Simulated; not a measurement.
## Energy ranking of GdTiO structures

Theory: DFT PBE, scalar-relativistic, plane waves, PAW. Settings: cutoff 420 eV, Γ-centred meshes spaced at most about 0.3 Å⁻¹, and about 0.25 Å⁻¹ or finer for metals (2π included), Gaussian smearing. Spin is collinear.

Energies over the elements count from the elements' standard structures at the same level (O₂ as a molecule), with no fitted energy shifts.

Temperature and zero-point effects are left out. Larger cells and other orderings weren't all tried, so the list isn't exhaustive. The 4f shell of Gd is treated without a Hubbard U, which places its levels poorly. Another magnetic order may lie lower.

Invented guesses were relaxed alike, and ends that match in structure, energy and magnetic state were merged. ΔE counts from the first row. Coordination counts O atoms around Gd and Ti (those within 1.25 times the shortest such distance or 1.15 times the sum of covalent radii, 1.27 where that leaves under three; the shortest distance is added where it exceeds 1.18 times the sum of covalent radii). The ends were matched against large subsets of the Crystallography Open Database and the Materials Project, so a missing match doesn't prove that a structure is unreported.

| # | reached from | type and space group | atoms | Å³/atom | coordination | ΔE (meV/atom) | gap on mesh (eV) | moments | in databases |
| --- | --- | --- | --- | --- | --- | --- | --- | --- | --- |
| 1 | MgNiH type (P4/mmm) | P4/mmm (No. 123) | 3 | 16.6 | Gd 4, Ti 2 | 0 | 0.00 | parallel, 6.8 μB | no match |
| 2 | BaGaSi type (P-6m2) | P-6m2 (No. 187) | 3 | 19.6 | Gd 6 from 3.6 Å, Ti 3 | 563 | 0.00 | parallel, 7.3 μB | no match |
| 3 | random cell | P-6m2 (No. 187) | 3 | 16.5 | Gd 3, Ti 3 | 1876 | 0.00 | parallel, 6.7 μB, with smaller opposite ones on Ti | no match |

The lowest: Space group P4/mmm (No. 123), tetragonal, a = 3.511 Å, c = 4.027 Å. Around Gd lie 4 O at 2.48 Å, 8 Ti at 3.20 Å, 4 Gd at 3.51 Å and 2 Gd at 4.03 Å; around Ti lie 2 O at 2.01 Å, 8 Gd at 3.20 Å and 4 Ti at 3.51 Å; O is surrounded by 2 Ti at 2.01 Å and 4 Gd at 2.48 Å. Its energy over the elements is −1.81 eV/atom. A negative formation energy is needed for stability but isn't enough: competing phases decide. An observed structure of this formula, if there is one, may be missing.

```cif
data_structure
_symmetry_space_group_name_H-M 'P 1'
_symmetry_Int_Tables_number 1
_cell_length_a 3.5115
_cell_length_b 3.5115
_cell_length_c 4.0269
_cell_angle_alpha 90.000
_cell_angle_beta 90.000
_cell_angle_gamma 90.000
_cell_volume 49.65
loop_
_atom_site_label
_atom_site_type_symbol
_atom_site_fract_x
_atom_site_fract_y
_atom_site_fract_z
_atom_site_occupancy
Gd1 Gd 0.00000 0.00000 0.00000 1
Ti1 Ti 0.50000 0.50000 0.50000 1
O1 O 0.50000 0.50000 0.00000 1
```

The second: Space group P-6m2 (No. 187), hexagonal, a = 3.355 Å, c = 6.035 Å. Gd is surrounded by 6 Gd at 3.35 Å, 6 O at 3.59 Å and 6 Ti at 3.59 Å; around Ti lie 3 O at 1.94 Å, 6 Ti at 3.35 Å and 6 Gd at 3.59 Å; O has 3 Ti at 1.94 Å, 6 O at 3.35 Å and 6 Gd at 3.59 Å. Counting O atoms around Gd and Ti, the first has Gd 4, Ti 2 and the second has Gd 6 from 3.6 Å, Ti 3. Cells relaxed within their symmetry can be saddle points.

```cif
data_structure
_symmetry_space_group_name_H-M 'P-6m2'
_symmetry_Int_Tables_number 187
_cell_length_a 3.3547
_cell_length_b 3.3547
_cell_length_c 6.0346
_cell_angle_alpha 90.000
_cell_angle_beta 90.000
_cell_angle_gamma 120.000
_cell_volume 58.82
loop_
_atom_site_label
_atom_site_type_symbol
_atom_site_symmetry_multiplicity
_atom_site_Wyckoff_symbol
_atom_site_fract_x
_atom_site_fract_y
_atom_site_fract_z
_atom_site_occupancy
Gd1 Gd 1 a 0.00000 0.00000 0.00000 1
Ti1 Ti 1 f 0.66667 0.33333 0.50000 1
O1 O 1 d 0.33333 0.66667 0.50000 1
```

Some structure types and database cells were kept out of the candidates from the start, so a known form may be missing.
